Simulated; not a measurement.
The relaxed structure here is a generated cell of Ir: the first start was made by placing the elements on the sites of a structure type, and the end was not matched to a known phase here, so it may be hypothetical. Known forms of Ir include space group No. 225.

One stationary structure of Ir. Space group I4₁/amd (No. 141), AFLOW prototype A_tI4_141_a (A5, as in Sn). Computed with r2SCAN (plane waves to 500 eV, PAW, scalar-relativistic).

```cif
data_Ir4
_chemical_formula_sum 'Ir4'
_space_group_name_H-M_alt 'I41/amd :1'
_space_group_IT_number 141
_space_group_name_Hall 'I 4bw 2bw -1bw'
_cell_length_a 4.81975
_cell_length_b 4.81975
_cell_length_c 2.73936
_cell_angle_alpha 90.000
_cell_angle_beta 90.000
_cell_angle_gamma 90.000
loop_
_atom_site_label
_atom_site_type_symbol
_atom_site_symmetry_multiplicity
_atom_site_Wyckoff_symbol
_atom_site_fract_x
_atom_site_fract_y
_atom_site_fract_z
_atom_site_occupancy
Ir1 Ir 4 a 0.00000 0.00000 0.00000 1
```
(The calculation used a cell of 2 atoms; values per cell refer to that cell.)

```yaml
volume_per_atom: 15.91 Å³
band_gap: no gap (metallic)
Density of states at the Fermi level: about 1.1 states/eV/atom (0.05 eV Fermi–Dirac broadening, 19×19×19 k-mesh)
shortest_distances: Ir–Ir 2.51 Å
k-mesh: 19×19×19
```

No spin polarisation in the result.

The run could not lower the symmetry of its start; a shaken copy of this end point relaxes with r2SCAN to Fm-3m (No. 225), 0.69 eV/atom lower.
